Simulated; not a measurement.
VO2 (rutile, space group No. 136), r²SCAN (plane waves, PAW), all energies at zero smearing, with the estimated change up to a 700 eV cutoff added, with one set of potentials and settings (totals compare only within such a set). Cell of 6 atoms (2 V, 4 O): -8113.829 eV.

```
element                            reference phase  E (eV/atom)
-------  -----------------------------------------  -----------
V                       Im-3m, 1 atoms in the cell   -2917.0669
O        C2/m, 4 atoms in the cell, spin-polarised    -566.0281
```

Formation energy per atom, worked out: (-8113.829 − 2×(-2917.0669) − 4×(-566.0281))/6 = -2.597 eV/atom (-251 kJ per mol of atoms), at 0 K, without zero-point energy or fitted corrections.

Space group P4_2/mnm (rutile). This is a known high-temperature phase of the composition, computed here at zero pressure and temperature. Symmetry was held in the r²SCAN relaxation; whether a distortion lowers the energy is not shown. Magnetic state: ferromagnetic, chosen from 5 collinear starts compared on coarse meshes (ties went to the first, and starts can fall back to one state), not a proven ground state. Other orbital occupations within this spin state were not tried. No Hubbard U is applied. The references are the lowest solids computed at this level, not always the standard phases (solids in place of the gases).

Potentials: the later of the program's two PAW sets.
